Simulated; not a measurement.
Recipe of this trial structure of YbHBr₂: species swapped into a database cell of SmAl2Ni (Cmcm, No. 63), with Yb on the Sm sites, Br on the Al sites and H on the Ni sites. Lengths were set from tabulated atomic sizes, so they are only a guess.

```cif
data_structure
_symmetry_space_group_name_H-M 'Cmcm'
_symmetry_Int_Tables_number 63
_cell_length_a 4.5630
_cell_length_b 12.0933
_cell_length_c 7.7634
_cell_angle_alpha 90.000
_cell_angle_beta 90.000
_cell_angle_gamma 90.000
_cell_volume 428.40
loop_
_atom_site_label
_atom_site_type_symbol
_atom_site_symmetry_multiplicity
_atom_site_Wyckoff_symbol
_atom_site_fract_x
_atom_site_fract_y
_atom_site_fract_z
_atom_site_occupancy
Yb1 Yb 4 c 0.00000 0.44410 0.75000 1
H1 H 4 c 0.50000 0.21693 0.75000 1
Br1 Br 8 f 0.00000 0.16792 0.55668 1
```

These are results of DFT PBE, scalar-relativistic, plane waves, PAW, not measurements. Cutoff 420 eV, Gaussian smearing, Γ-centred meshes. Cell and atoms relax first on a coarse mesh, the cell is then made exact in the group found at 0.06 to 0.08 Å, and last on a converged mesh; the steps can't lower the symmetry of their start. Collinear spin, starting moments Yb 1.0 (×2) μB.

A guess keeps its type if space group and coordination stay and the shape of the cell changes little (axis ratios within about 15 %, angles within 6°); the volume may change.

Q: Will the relaxed cell still be of the starting type?

A: It doesn't keep its type. The symmetry stays Cmcm (No. 63). The volume per atom grows by 8.6 %, from 26.8 to 29.1 Å³. The shortest distance goes from 2.76 Å (H–Br) to 2.13 Å (Yb–H). Counting neighbours within 15 % of an atom's shortest distance, the start has Br 6, H 6, Yb 9 and the end Br 6, H 2, Yb 2. In detail, at the end Yb is surrounded by 2 H at 2.13 Å and 6 Br at 2.92–2.94 Å; around H lie 2 Yb at 2.13 Å and 6 Br at 2.94–3.01 Å; Br is surrounded by 3 Yb at 2.92–2.94 Å and 3 H at 2.94–3.01 Å.

```
CELL_PARAMETERS angstrom
1.89332 -7.93335 0.00000
1.89332 7.93335 0.00000
0.00000 0.00000 7.74488
ATOMIC_POSITIONS crystal
Yb 0.72753 0.27247 0.75000
Yb 0.27247 0.72753 0.25000
H 0.28860 0.71140 0.75000
H 0.71140 0.28860 0.25000
Br 0.85756 0.14244 0.48329
Br 0.14244 0.85756 0.51671
Br 0.14244 0.85756 0.98329
Br 0.85756 0.14244 0.01671
```

The last run used collinear spin, an 8×8×4 mesh (in the run's order of axes) for its 8-atom cell and Gaussian smearing of 0.10 eV. Weakly bound directions are ill-defined at this level, which has no dispersion term. No Hubbard U is applied to the open shell of Yb. Another magnetic order may lie lower. Symmetry constrained the relaxation, so the result can be a saddle point.

Run times: 4 of the runs behind this (inputs of 8 atoms; 1 unconverged or failed) lasted 2.1 to 10 min of wall time each, on one thread of Arm Neoverse V1. Launch command: `dft run input.yaml --threads 1 --pin off --max-ram 2560MiB --backend cpu --events-out ev --progress --plain --runs-dir out`. The hosts were shared, and the program was a development build.
